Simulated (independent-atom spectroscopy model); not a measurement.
Angle-resolved photoemission from 5.2 nm Ta on Si

Model calculation of the angle-resolved photoelectron peak ratio of a uniform film on a substrate, with effective attenuation lengths from TPP-2M inelastic mean free paths (nominal band gaps) corrected for elastic scattering by the single-scattering albedo, Dirac-Hartree-Slater cross sections, magic-angle geometry in the dipole approximation. Angles are from the surface normal. Film Ta (15.05 g/cm³) on Si (2.33 g/cm³), photon energy 1486.7 eV, peaks Ta 4d5/2 (film) and Si 2s (substrate).

Attenuation lengths: 1.57 nm for the film peak in the film, 1.64 nm for the substrate peak in the film and 2.75 nm in the substrate.

The ratio is R = R∞·[1 − exp(−d/(L_f cos θ))]/exp(−d/(L_s cos θ)), with L_f and L_s the first two lengths and R∞ = 5.517 the ratio of the bulk signals, which holds the third.

```
emission angle (°)  film/substrate ratio
                 0                   126
                10                   133
                20                   156
                30                   209
```
